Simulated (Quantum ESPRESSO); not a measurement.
# Rb₂NaAlF₆ (Fm-3m) under strain

```xyz
10
Lattice="0.0000 4.2246 4.2246 4.2246 0.0000 4.2246 4.2246 4.2246 0.0000" Properties=species:S:1:pos:R:3 pbc="T T T"
Rb     6.3370     6.3370     6.3370
Rb     2.1123     2.1123     2.1123
Na     4.2246     4.2246     4.2246
Al     0.0000     0.0000     0.0000
F      1.8495     4.2246     4.2246
F      6.5997     4.2246     4.2246
F      4.2246     1.8495     4.2246
F      4.2246     6.5997     4.2246
F      4.2246     4.2246     1.8495
F      4.2246     4.2246     6.5997
```
The cell comes from the Materials Project (a computed structure). It is Rb2NaAlF6 in Fm-3m; whether this form has been observed was not checked. Stability against distortions was not tested.

Isotropic strain: all lattice vectors are scaled together, so the volume changes by about three times as much; fractional positions kept.

Method: field gradients by the PAW reconstruction of the field gradient on a scalar-relativistic PBE ground state (a modified build of Quantum ESPRESSO, JTH datasets), 30 Ha, k-mesh 5×5×5 through Γ. Values are those of the named site's first atom. Cores are frozen. Against all-electron runs on small test molecules, this scheme's |Vzz| missed by −7 % on Al, −6 to +4 % (−29 % in KF) on F. Rb, Na had no test against all-electron runs. The structure is static (0 K, no zero-point motion).

Unchanged cell: Vzz F (a.u.) = 0.725.

How do these values move along the path (lattice scale factor: 0.98, 1.02)?


```csv
lattice scale factor,Vzz F (a.u.)
0.98,0.672
1,0.725
1.02,0.774
```
